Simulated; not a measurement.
An unnamed-code run. Input:

Unnamed-code input:
```yaml
crystal:
  lattice:
    - [6.1764129755, 3.565953694, 5.0253233481]
    - [-6.1764129755, 3.565953694, 5.0253233481]
    - [0.0, -7.1319073881, 5.0253233481]
  atoms:
    - { symbol: Co, position: [0.238901899, 0.741227607, 0.2450073301] }
    - { symbol: Co, position: [0.761098101, 0.258772393, 0.7549926699] }
    - { symbol: Co, position: [0.2450073301, 0.238901899, 0.741227607] }
    - { symbol: Co, position: [0.7549926699, 0.761098101, 0.258772393] }
    - { symbol: Co, position: [0.741227607, 0.2450073301, 0.238901899] }
    - { symbol: Co, position: [0.258772393, 0.7549926699, 0.761098101] }
    - { symbol: Co, position: [0.7429673315, 0.7429673315, 0.7429673315] }
    - { symbol: Co, position: [0.2570326685, 0.2570326685, 0.2570326685] }
    - { symbol: Sn, position: [0.1560576723, 0.3267042694, 0.9984565243] }
    - { symbol: Sn, position: [0.8439423277, 0.6732957306, 0.0015434757] }
    - { symbol: Sn, position: [0.9984565243, 0.1560576723, 0.3267042694] }
    - { symbol: Sn, position: [0.0015434757, 0.8439423277, 0.6732957306] }
    - { symbol: Sn, position: [0.3267042694, 0.9984565243, 0.1560576723] }
    - { symbol: Sn, position: [0.6732957306, 0.0015434757, 0.8439423277] }
    - { symbol: Sn, position: [0.1726053508, 0.4998785143, 0.6564305072] }
    - { symbol: Sn, position: [0.8273946492, 0.5001214857, 0.3435694928] }
    - { symbol: Sn, position: [0.6564305072, 0.1726053508, 0.4998785143] }
    - { symbol: Sn, position: [0.3435694928, 0.8273946492, 0.5001214857] }
    - { symbol: Sn, position: [0.4998785143, 0.6564305072, 0.1726053508] }
    - { symbol: Sn, position: [0.5001214857, 0.3435694928, 0.8273946492] }
    - { symbol: Se, position: [0.3403334144, 0.001352312, 0.845370842] }
    - { symbol: Se, position: [0.6596665856, 0.998647688, 0.154629158] }
    - { symbol: Se, position: [0.845370842, 0.3403334144, 0.001352312] }
    - { symbol: Se, position: [0.154629158, 0.6596665856, 0.998647688] }
    - { symbol: Se, position: [0.001352312, 0.845370842, 0.3403334144] }
    - { symbol: Se, position: [0.998647688, 0.154629158, 0.6596665856] }
    - { symbol: Se, position: [0.503192268, 0.6543518494, 0.8404577961] }
    - { symbol: Se, position: [0.496807732, 0.3456481506, 0.1595422039] }
    - { symbol: Se, position: [0.8404577961, 0.503192268, 0.6543518494] }
    - { symbol: Se, position: [0.1595422039, 0.496807732, 0.3456481506] }
    - { symbol: Se, position: [0.6543518494, 0.8404577961, 0.503192268] }
    - { symbol: Se, position: [0.3456481506, 0.1595422039, 0.496807732] }
kpoints:
  mp_grid: { grid: [4, 4, 4] }
hamiltonian:
  xc: r2scan
  pseudopotentials: { kind: paw }
scf:
  occupations: { method: gaussian, width: 0.01 }
relax:
  f_tol: 0.01
  max_steps: 60
  cell: { stress_tol: 0.008 }
output: { eigenvalues: true }
```

Output (shortened):

```
Relaxation: its limit of steps is 60 (relax.max_steps)
Pseudopotentials: kind: paw
Pseudopotential: Co, paw, valence charge 17
Pseudopotential: Sn, paw, valence charge 14
Pseudopotential: Se, paw, valence charge 16
Functional definition: r2SCAN
Crystal: 32 atoms, lattice volume = 664.091 Å³
Basis set: ecut = 500 eV, 16855 PW (Γ), exchange–correlation on 256×256×256 points (64 copies of the dense FFT grid, shifted against one another)
Bands: 298, of which v1, the nominal top of the filled ones, is band 248 counted from 1 (247 counted from 0)
Symmetry: 6 space group operations
Space group: R-3 (ITA 148), of the structure as read, at distance tolerance 8.7e-5 Å
k-points: 14 of 64
PAW frozen core: Co, regenerated for the run's functional
PAW frozen core: Sn, regenerated for the run's functional
PAW frozen core: Se, regenerated for the run's functional
Initial wavefunctions: pseudopotential atomic-orbital guess
Eigensolver: davidson
Functional: x = r2scan, c = r2scan; τ floored in thin density (d = 2e-4 eV/Å³)
all-band conjugate gradients solve this SCF's bands
SCF 1 converged in 13 iterations: F = -179264.714541 eV  dr2 = 1.68e-8
relax step   1: F+E_penalty+E_count = -179264.71454127 eV  Δ(F+E_penalty+E_count) = +0.000e0 eV  max|allowed force component| = 5.057e-3 eV/Å  Δτ_max = 0.0000 Å  P = +0.032 GPa  Ω = 664.091 Å³  (13 SCF iters, dr2 threshold 1.00e-7 eV, accepted)
density extrapolation: transplant  |δρ|_rms = 4.559e-2 e/Å³  SAD shift = 8.746e-3 e/Å³
Crystal: 32 atoms, lattice volume = 664.378 Å³
Initial density: handed on by an earlier stage of this run
Initial wavefunctions: those handed on with the density
SCF 2 converged in 11 iterations: F = -179264.714480 eV  dr2 = 1.84e-10
relax step   2: F+E_penalty+E_count = -179264.71447992 eV  Δ(F+E_penalty+E_count) = +6.134e-5 eV  max|allowed force component| = 8.799e-3 eV/Å  Δτ_max = 0.0016 Å  P = -0.009 GPa  Ω = 664.378 Å³  energy of the carried Pulay correction = -5.667e-5 eV  (11 SCF …
density extrapolation: transplant  |δρ|_rms = 4.558e-2 e/Å³  SAD shift = 5.675e-3 e/Å³
Crystal: 32 atoms, lattice volume = 664.331 Å³
SCF 3 converged in 13 iterations: F = -179264.714560 eV  dr2 = 4.35e-12
relax step   3: F+E_penalty+E_count = -179264.71455974 eV  Δ(F+E_penalty+E_count) = -1.847e-5 eV  max|allowed force component| = 1.921e-3 eV/Å  Δτ_max = 0.0008 Å  P = -0.001 GPa  Ω = 664.331 Å³  energy of the carried Pulay correction = -4.746e-5 eV  (13 SCF iters, accepted)
Crystal: 32 atoms, lattice volume = 664.331 Å³
Initial wavefunctions: pseudopotential atomic-orbital guess (no wavefunctions were taken with the density)
SCF 4 converged in 7 iterations: F = -179264.714605 eV  dr2 = 5.60e-12
relax step   4: F+E_penalty+E_count = -179264.71460488 eV  Δ(F+E_penalty+E_count) = -4.514e-5 eV  max|allowed force component| = 1.921e-3 eV/Å  Δτ_max = 0.0000 Å  P = -0.001 GPa  Ω = 664.331 Å³  stress off target by 1.18e-3 GPa  SCF on the basis re-selected …
SCF converged after 7 iterations
Free energy (F): -179264.714605 eV
Harris-Foulkes:  -179264.714605 eV  (|F-HF|=0.00e0)
Internal energy: -179264.714605 eV  (E = F + TS)
E sigma→0 (E₀):  -179264.714605 eV
Fermi energy:    11.836348 eV
--- Per-component energies (eV) ---
  E_band       = -8139.866030
  E_kinetic    = 7329.674140
  E_local      = -70902.287164  (includes V_loc(G=0)·N_el)
  E_nonlocal   = -3846.383826
  E_hartree    = 34700.890148
  E_xc         = -6943.295117
  E_vxc        = -4370.288398  (∫ρ·V_xc dr)
  E_paw        = -85240.445215  (= ΣΔE_a)
  E_vpaw       = -6010.285719  (= ΣTr[D̂ρ^β])
  E_aug_tail   = -0.002284  (compensation charges beyond the density's cutoff)
  E_vtau       = 257.926570  (kinetic-family band-sum trace: ∫τ·v_τ [+ j·A + Jᵃ·Aᵃ] dr)
  E_ewald      = -54348.150233
  E_core_change = -14.715055  (= ΣΔE_core)
  E_smearing   =  0.000000  (= −TS)
  E_closure    = 0.000000  (closes the sum)
  Σ components = -179264.714605   (vs F -179264.714605, Δ=0.00e0)
--- Forces (eV/Å), atoms counted from 1 ---
  atom   1  Co     0.00053598     0.00190870     0.00052558
  atom   2  Co    -0.00053598    -0.00190870    -0.00052558
  atom   3  Co    -0.00192097    -0.00049018     0.00052558
  atom   4  Co     0.00192097     0.00049018    -0.00052558
  atom   5  Co     0.00138499    -0.00141852     0.00052558
  atom   6  Co    -0.00138499     0.00141852    -0.00052558
  atom   7  Co     0.00000000     0.00000000     0.00058090
  atom   8  Co     0.00000000     0.00000000    -0.00058090
  atom   9  Sn    -0.00000868    -0.00022564    -0.00013539
  atom  10  Sn     0.00000868     0.00022564     0.00013539
  atom  11  Sn     0.00019975     0.00010530    -0.00013539
  atom  12  Sn    -0.00019975    -0.00010530     0.00013539
  atom  13  Sn    -0.00019107     0.00012033    -0.00013539
  atom  14  Sn     0.00019107    -0.00012033     0.00013539
  atom  15  Sn     0.00011925     0.00022969    -0.00001273
  atom  16  Sn    -0.00011925    -0.00022969     0.00001273
  atom  17  Sn    -0.00025854    -0.00001157    -0.00001273
  atom  18  Sn     0.00025854     0.00001157     0.00001273
  atom  19  Sn     0.00013929    -0.00021812    -0.00001273
  atom  20  Sn    -0.00013929     0.00021812     0.00001273
  atom  21  Se     0.00063898    -0.00015192     0.00038193
  atom  22  Se    -0.00063898     0.00015192    -0.00038193
  atom  23  Se    -0.00018792     0.00062933     0.00038193
  atom  24  Se     0.00018792    -0.00062933    -0.00038193
  atom  25  Se    -0.00045106    -0.00047741     0.00038193
  atom  26  Se     0.00045106     0.00047741    -0.00038193
  atom  27  Se     0.00093799    -0.00077627    -0.00019119
  atom  28  Se    -0.00093799     0.00077627     0.00019119
  atom  29  Se     0.00020327     0.00120046    -0.00019119
  atom  30  Se    -0.00020327    -0.00120046     0.00019119
  atom  31  Se    -0.00114127    -0.00042419    -0.00019119
  atom  32  Se     0.00114127     0.00042419     0.00019119
  max |Σ_I F_I| component: 5.01e-18 eV/Å
--- Stress (GPa, compression-positive) ---
       -0.001178       0.000000       0.000000
        0.000000      -0.001178       0.000000
        0.000000       0.000000       0.000654
  P = ⅓ Tr σ = -0.0006 GPa (-0.006 kbar)
  The stress holds the Pulay correction. Without it, at fixed plane waves, as pw.x and ABINIT print it: P = -0.0322 GPa
  The stress includes an estimate of the error left by incomplete SCF convergence (largest component 0.0000 GPa).
--- Band table (eV; the first three rows and the last of 14) ---
  k-point 0: bands = ["-86.4633", "-86.4633", "-86.4466", "-86.4466", "-86.4466", "-86.4466", "-86.4466", "-86.4466", "-48.3863", "-48.3862", "-48.3862", "-48.3862", "-48.3862", "-48.3861", "-48.3672", "-48.3672", "-48.3672", "-48.3672", "-48.3179", …
  k-point 1: bands = ["-86.4633", "-86.4633", "-86.4466", "-86.4466", "-86.4466", "-86.4466", "-86.4466", "-86.4466", "-48.3862", "-48.3862", "-48.3862", "-48.3862", "-48.3862", "-48.3861", "-48.3672", "-48.3672", "-48.3672", "-48.3672", "-48.3179", …
  k-point 2: bands = ["-86.4633", "-86.4633", "-86.4466", "-86.4466", "-86.4466", "-86.4466", "-86.4466", "-86.4466", "-48.3862", "-48.3862", "-48.3862", "-48.3862", "-48.3862", "-48.3861", "-48.3672", "-48.3672", "-48.3672", "-48.3672", "-48.3179", …
  k-point 13: bands = ["-86.4633", "-86.4633", "-86.4466", "-86.4466", "-86.4466", "-86.4466", "-86.4466", "-86.4466", "-48.3862", "-48.3862", "-48.3862", "-48.3862", "-48.3862", "-48.3862", "-48.3672", "-48.3672", "-48.3672", "-48.3672", "-48.3178", …
  band table: 298 of 298 bands, residual norms ≤ 1.0e-3 eV
--- Relaxed structure (3 steps of the walk, 2 accepted, 1 SCFs on fresh bases) ---
  F+E_penalty+E_count = -179264.71460488 eV   max|allowed force component| = 1.921e-3 eV/Å   (the final SCF, on the basis selected at the relaxed cell)
to start a new deck from the relaxed geometry:
  cell:  # Å, volume = 664.3311 Å³
    - [6.176951080970111, 3.5662643693525733, 5.026267613090727]
    - [-6.176951080970111, 3.5662643693525733, 5.026267613090727]
    - [0.0, -7.132528738755156, 5.026267613055244]
  atoms:
    - { symbol: Co, position: [0.23894531655519602, 0.7412742890764035, 0.24501015677813254] }
    - { symbol: Co, position: [0.7610546834448039, 0.2587257109235964, 0.7549898432218676] }
    - { symbol: Co, position: [0.2450101567781325, 0.2389453165551961, 0.7412742890764034] }
    - { symbol: Co, position: [0.7549898432218674, 0.761054683444804, 0.25872571092359664] }
    - { symbol: Co, position: [0.7412742890764035, 0.24501015677813254, 0.23894531655519607] }
    - { symbol: Co, position: [0.25872571092359653, 0.7549898432218675, 0.7610546834448038] }
    - { symbol: Co, position: [0.74298624564929, 0.74298624564929, 0.7429862456492901] }
    - { symbol: Co, position: [0.25701375435071, 0.25701375435071, 0.25701375435071] }
    - { symbol: Sn, position: [0.1560499624603825, 0.3267936444516827, 0.9984743411206968] }
    - { symbol: Sn, position: [0.8439500375396177, 0.6732063555483174, 0.0015256588793032266] }
    - { symbol: Sn, position: [0.9984743411206968, 0.15604996246038239, 0.3267936444516827] }
    - { symbol: Sn, position: [0.0015256588793031156, 0.8439500375396176, 0.6732063555483174] }
    - { symbol: Sn, position: [0.3267936444516828, 0.9984743411206967, 0.15604996246038244] }
    - { symbol: Sn, position: [0.6732063555483173, 0.0015256588793032266, 0.8439500375396176] }
    - { symbol: Sn, position: [0.17253774005582145, 0.4998692797263359, 0.6564390291182376] }
    - { symbol: Sn, position: [0.8274622599441785, 0.5001307202736642, 0.34356097088176224] }
    - { symbol: Sn, position: [0.6564390291182376, 0.1725377400558214, 0.49986927972633577] }
    - { symbol: Sn, position: [0.3435609708817624, 0.8274622599441788, 0.5001307202736643] }
    - { symbol: Sn, position: [0.4998692797263359, 0.6564390291182376, 0.17253774005582145] }
    - { symbol: Sn, position: [0.5001307202736641, 0.34356097088176224, 0.8274622599441787] }
    - { symbol: Se, position: [0.3403395022039985, 0.0013160506954424944, 0.8453250478923655] }
    - { symbol: Se, position: [0.6596604977960016, 0.9986839493045576, 0.1546749521076345] }
    - { symbol: Se, position: [0.8453250478923655, 0.34033950220399833, 0.0013160506954426054] }
    - { symbol: Se, position: [0.1546749521076346, 0.6596604977960017, 0.9986839493045576] }
    - { symbol: Se, position: [0.00131605069544255, 0.8453250478923655, 0.3403395022039985] }
    - { symbol: Se, position: [0.9986839493045576, 0.1546749521076346, 0.6596604977960016] }
    - { symbol: Se, position: [0.5032055311758814, 0.6543913692663995, 0.8404937504515705] }
    - { symbol: Se, position: [0.4967944688241186, 0.3456086307336005, 0.15950624954842949] }
    - { symbol: Se, position: [0.8404937504515706, 0.5032055311758814, 0.6543913692663994] }
    - { symbol: Se, position: [0.15950624954842946, 0.49679446882411865, 0.3456086307336006] }
    - { symbol: Se, position: [0.6543913692663996, 0.8404937504515707, 0.5032055311758816] }
    - { symbol: Se, position: [0.3456086307336006, 0.15950624954842957, 0.4967944688241187] }
```

Cost: roughly 40 core-minutes on shared cores.

The workflow started from a Materials Project entry (that database holds measured and hypothetical structures alike); the Crystallography Open Database copy checked does not list it. Whether it is the stable phase at ambient conditions was not checked. The r²SCAN relaxation kept the symmetry of its start; whether a distortion lowers the energy is not shown. No spin polarisation was allowed. Spin–orbit coupling is left out wherever it is not named.

Potentials: the later of the program's two PAW sets.

The unnamed code is a plane-wave DFT program.
